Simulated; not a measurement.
AlNi3:
```yaml
crystal:
  lattice:
    - [3.56679, 0.00000, 0.00000]
    - [0.00000, 3.56679, 0.00000]
    - [0.00000, 0.00000, 3.56679]
  atoms:
    - { symbol: Al, position: [0.00000, 0.00000, 0.00000] }
    - { symbol: Ni, position: [0.00000, 0.50000, 0.50000] }
    - { symbol: Ni, position: [0.50000, 0.00000, 0.50000] }
    - { symbol: Ni, position: [0.50000, 0.50000, 0.00000] }
```

Relaxed with PBE. The run started spin-polarised and ended ferromagnetic.

Q: Tabulate the valence density and the electron localisation function along the shortest Al–Ni contact (2.52 Å), PBE (plane waves, PAW).

A: 

| distance from Al (Å) | density (e/Å³) | ELF |
|---|---|---|
| 0.25 | 0.07 | 0.11 |
| 0.38 | 0.08 | 0.02 |
| 0.50 | 0.10 | 0.03 |
| 0.63 | 0.15 | 0.12 |
| 0.76 | 0.20 | 0.30 |
| 0.88 | 0.23 | 0.45 |
| 1.01 | 0.25 | 0.49 |
| 1.13 | 0.27 | 0.46 |
| 1.26 | 0.29 | 0.38 |
| 1.39 | 0.34 | 0.28 |
| 1.51 | 0.44 | 0.22 |
| 1.64 | 0.68 | 0.22 |
| 1.77 | 1.40 | 0.25 |
| 1.89 | 3.27 | 0.30 |
| 2.02 | 7.81 | 0.37 |
| 2.14 | 17.57 | 0.47 |
| 2.27 | 34.09 | 0.59 |

The density is the valence pseudo-density with augmentation charge, so density and ELF within about 1 Å of a nucleus are not all-electron values.

Space group Pm-3m (Cu3Au type). The cell was relaxed with PBE under the symmetry of its start. Magnetic state: ferromagnetic, the only order run, not a proven ground state.

Potentials: the later of the program's two PAW sets.
